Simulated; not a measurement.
Property card for Nb₂Co₃Ge

Nb2Co3Ge:
```cif
data_Co6Ge2Nb4
_chemical_formula_sum 'Nb4 Co6 Ge2'
_space_group_name_H-M_alt 'P63/mmc'
_space_group_IT_number 194
_space_group_name_Hall '-P 6c 2c'
_cell_length_a 4.85347
_cell_length_b 4.85347
_cell_length_c 7.60687
_cell_angle_alpha 90.000
_cell_angle_beta 90.000
_cell_angle_gamma 120.000
loop_
_atom_site_label
_atom_site_type_symbol
_atom_site_symmetry_multiplicity
_atom_site_Wyckoff_symbol
_atom_site_fract_x
_atom_site_fract_y
_atom_site_fract_z
_atom_site_occupancy
Nb1 Nb 4 f 0.33333 0.66667 0.06196 1
Co1 Co 6 h 0.34361 0.17180 0.25000 1
Ge1 Ge 2 a 0.00000 0.00000 0.00000 1
```

Space group P6_3/mmc (No. 194); conventional cell a = 4.8535 Å, b = 4.8535 Å, c = 7.6069 Å, α = 90.00°, β = 90.00°, γ = 120.00°.

Method: DFT-r²SCAN with PAW potentials. Structure relaxed to zero pressure with the same functional. Other levels are named where they apply.

### Cell and energy

```
Property                                                       Value
-----------------------------------------------------  -------------
Volume per atom                                             12.93 Å³
Density                                                   9.31 g/cm³
Formation energy from the elements (no fitted shifts)  -0.20 eV/atom
```

### Electronic structure

```
Property                                                                   Result
------------------------------------  -------------------------------------------
Electronic character                                            metallic (no gap)
Density of states at the Fermi level  1.1 states/eV per atom (mean over ±0.08 eV)
```

The workflow started from a Materials Project entry (that database holds measured and hypothetical structures alike); the Crystallography Open Database copy checked does not list it. Its standing as an ambient phase is unchecked. Symmetry was held in the r²SCAN relaxation; its stability against distortions is not shown here. The run is not spin-polarised. The references are the lowest solids computed at this level, not always the standard phases. Scalar-relativistic: spin–orbit coupling is off unless named, which matters more the heavier the elements.

Potentials: the later of the program's two PAW sets.
